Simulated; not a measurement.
LaTaO$_{4}$ (space group Cmc2_1)

```yaml
crystal:
  lattice:
    - [1.95803, -7.22927, 0.00000]
    - [1.95803, 7.22927, 0.00000]
    - [0.00000, 0.00000, 5.55795]
  atoms:
    - { symbol: La, position: [0.82910, 0.17090, 0.16776] }
    - { symbol: La, position: [0.17090, 0.82910, 0.66776] }
    - { symbol: Ta, position: [0.58593, 0.41407, 0.21653] }
    - { symbol: Ta, position: [0.41407, 0.58593, 0.71653] }
    - { symbol: O, position: [0.91332, 0.08668, 0.74941] }
    - { symbol: O, position: [0.08668, 0.91332, 0.24941] }
    - { symbol: O, position: [0.46747, 0.53253, 0.06232] }
    - { symbol: O, position: [0.53253, 0.46747, 0.56232] }
    - { symbol: O, position: [0.70030, 0.29970, 0.42379] }
    - { symbol: O, position: [0.29970, 0.70030, 0.92379] }
    - { symbol: O, position: [0.66533, 0.33467, 0.94679] }
    - { symbol: O, position: [0.33467, 0.66533, 0.44679] }
```

A phonon eigenvector at Γ is frozen into this cell: atom i moves by Q times the vector below, so Q is the largest atomic displacement, in Å. The cell is held.

| atom | x | y | z |
|---|---|---|---|
| La1 | 0.004 | 0.000 | 0.000 |
| La2 | -0.004 | 0.000 | 0.000 |
| Ta3 | -0.004 | 0.000 | 0.000 |
| Ta4 | 0.004 | 0.000 | 0.000 |
| O5 | -0.013 | 0.000 | 0.000 |
| O6 | 0.013 | 0.000 | 0.000 |
| O7 | 0.443 | 0.000 | 0.000 |
| O8 | -0.443 | 0.000 | 0.000 |
| O9 | -0.666 | 0.000 | 0.000 |
| O10 | 0.666 | 0.000 | 0.000 |
| O11 | 1.000 | 0.000 | 0.000 |
| O12 | -1.000 | 0.000 | 0.000 |

These are LDA (plane waves to 420 eV, PAW, scalar-relativistic) values and carry that method's errors. k mesh 7×7×5 (Γ-centred), Fermi-Dirac smearing 0.05 eV. Energies are smeared free energies. Stress and pressure are positive under compression. LaTaO4 is run without spin polarisation. LaTaO4 was relaxed with its symmetry unable to fall. Spin-orbit coupling is left out, though Ta is heavy. ΔE is measured from the undisplaced structure.

```tsv
Q (Å)	ΔE (meV/cell)	P (GPa)	−dE/dQ from forces (eV/Å)
-0.100	103.0	0.14	2.070
-0.083	71.4	0.10	1.720
-0.067	45.6	0.06	1.372
-0.050	25.6	0.03	1.027
-0.033	11.4	0.01	0.684
-0.017	2.8	0.00	0.342
0.000	0.0	0.00	0.000
0.017	2.8	0.00	-0.342
0.033	11.4	0.01	-0.684
0.050	25.6	0.03	-1.027
0.067	45.6	0.06	-1.372
0.083	71.4	0.10	-1.720
0.100	103.0	0.14	-2.070
```

What the scan shows:

```
Quantity                                                                                                              Value
-----------------------------------------------------------  --------------------------------------------------------------
Energy at Q = 0.100 Å                                                                                        103.0 meV/cell
Space group of the distorted cell                                                         P2_1 (No. 4), lowered from Cmc2_1
Symmetry of the curve                                                                         even: the same for both signs
Shape of the curve                                           a single well with its minimum at or next to zero displacement
Harmonic wavenumber from the curvature (finite differences)                                                        326 cm⁻¹
Wavenumber by perturbation theory (DFPT, on another k mesh)                                                        326 cm⁻¹
```

The 13 points together took about 13 core-minutes (a rough figure).

(For displaced atoms, the force is minus the slope of the energy, and its curvature is a force constant, which sets phonon frequencies.)
